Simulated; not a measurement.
AlAs:
```yaml
crystal:
  lattice:
    - [0.00000, 2.83894, 2.83894]
    - [2.83894, 0.00000, 2.83894]
    - [2.83894, 2.83894, 0.00000]
  atoms:
    - { symbol: As, position: [0.75000, 0.75000, 0.75000] }
    - { symbol: Al, position: [0.00000, 0.00000, 0.00000] }
```

Relaxed with r²SCAN. Special points in fractions of this cell's reciprocal vectors: Γ (0.000, 0.000, 0.000); X (0.500, 0.000, 0.500); U (0.625, 0.250, 0.625); K (0.375, 0.375, 0.750); L (0.500, 0.500, 0.500); W (0.500, 0.250, 0.750).

### Question
List the band energies nearest the valence-band maximum at these points for DFT-r²SCAN with PAW potentials.

### Answer
In eV from the valence-band maximum; about four levels below and three above (degenerate sets whole), none deeper than 8.9 eV; points with the same levels are listed once.

```tsv
k	below	above
Γ	0.00 0.00 0.00	2.63 4.71 4.71 4.71
X	-5.50 -2.22 -2.22	1.81 2.69 11.12 11.12
U	-5.23 -3.46 -1.84	2.64 5.43 8.78
L	-5.65 -0.84 -0.84	2.62 5.11 5.11
W	-5.14 -3.23 -2.85	4.72 6.14 6.28
```

Space group F-43m (zinc blende). The r²SCAN relaxation kept the symmetry of its start; phonons on a q-mesh show no instability. Scalar-relativistic: spin–orbit coupling is off unless named, which matters more the heavier the elements.

Potentials: the later of the program's two PAW sets.
